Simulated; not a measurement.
**From formation energies to a reaction energy: In2GeO3**

Theory: DFT PBE, scalar-relativistic, plane waves, PAW. Settings: cutoff 420 eV, Γ-centred meshes spaced at most about 0.3 Å⁻¹, and about 0.25 Å⁻¹ or finer for metals (2π included), Gaussian smearing. No spin polarisation.

Formation energies are uncorrected and refer to the elements' standard structures at the same level (O₂ as a molecule).

These are static total energies at zero pressure. Weakly bound directions are ill-defined at this level, which has no dispersion term (In2GeO3 P-3m1).

A trial structure of In2GeO3 (reached from: Ba2H3I type (P-3m1); relaxed: space group P-3m1 (No. 164), a = 3.305 Å, c = 10.491 Å) has a formation energy of -0.927 eV/atom. At its composition the lowest mixture among the elements and 5 reference phases computed alike (others may be missing) consists of these:

```
       phase             source  ΔE_f (eV/atom)
  Ge (solid)            element          -0.003
In2O3 (Ia-3)  Materials Project          -1.556
```

The lowest database cell of Ge (-0.003) lies slightly below the reference, hence the non-zero entry.

Task: Write the balanced decomposition and find its energy per atom, per formula unit and per mole of formula units.

Result: Balancing In, Ge and O gives In2GeO3 → Ge + In2O3. The left side holds 6 atoms, and the products take 1/6 (Ge) and 5/6 (In2O3) of them. The mixture therefore lies at 1/6 × (-0.003) + 5/6 × (-1.556) = -1.297 eV/atom. The reaction energy is -1.297 − (-0.927) = -0.370 eV/atom. Times 6 atoms that is -2.220 eV per In2GeO3, and times 96.485 it is -214 kJ per mole of In2GeO3. Decomposition is downhill, so the trial structure is unstable against this mixture.
